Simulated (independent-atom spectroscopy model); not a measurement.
Simulated characterisation of Hf₅Si₃

Density 11.099 g/cm³ (from a DFT-relaxed cell); formula mass 977 g/mol; mass fractions Hf 91.4 %, Si 8.6 %.

**Neutron scattering length density.** Calculated from tabulated bound coherent scattering lengths (real part) and cross sections, with absorption scaled as 1/v; nuclear scattering only. The compound holds a resonant absorber, so the scattering length and the 1/v rule are uncertain.

Wavelength 6 Å.

```
Scattering length density                                : 3.51 × 10⁻⁶ Å⁻²
Absorption coefficient                                   : 11.9 cm⁻¹
Incoherent coefficient                                   : 0.0890 cm⁻¹
N × coherent cross section (no crystal structure)        : 0.304 cm⁻¹
1/e length, absorption and incoherent                    : 0.834 mm
X-ray scattering length density at Cu Kα (rₑNΣf₁, Henke) : 71.7 × 10⁻⁶ Å⁻²
```

**Ion backscattering.** Simulated ion backscattering from a thin film (Rutherford cross sections with L'Ecuyer screening, mean atomic weights, no energy loss or resonances); ideal resolution, and atoms about as light as the ion give no peak.

Conditions: 1.5 MeV ⁴He ions, scattering angle 160°.

```csv
energy (keV),assignment,relative intensity,kinematic factor,cross section (b/sr)
860,Si,2.2,0.5731,0.461
1375,Hf,100.0,0.9167,12.4
```
